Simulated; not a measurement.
Q: Each is relaxed and computed with DFT-PBEsol with PAW potentials. Which is the only metal?
A) SnC, zinc blende
B) SiBCN, P3m1 (B on 1b, Si on 1c, C on 1b, N on 1c)
C) B4C, Cm (Pearson symbol mS30)
D) PtC, P-6m2 (Pt on 1a, C on 1d)

A: D, PtC, P-6m2 (Pt on 1a, C on 1d). PtC: metal; B4C: gap 2.82 eV (indirect); SiBCN: gap 2.40 eV (indirect); SnC: gap 0.77 eV (direct). Typed or built starts, not in the databases checked: PtC, P-6m2 (Pt on 1a, C on 1d); SiBCN, P3m1 (B on 1b, Si on 1c, C on 1b, N on 1c); SnC, zinc blende. Standing as an ambient phase not checked: B4C, Cm (Pearson symbol mS30). Unstable at this level: PtC, P-6m2 (Pt on 1a, C on 1d). All cells were relaxed under the symmetry of their starts (and spin orders); stability against distortions was not tested throughout. Rows with no word on spin ran without spin polarisation. Spin–orbit coupling is left out wherever it is not named.

Potentials: the earlier of the program's two PAW sets. The files were generated under PBE; for other functionals the program regenerates the frozen cores, and for LDA and PBEsol the local potential too.
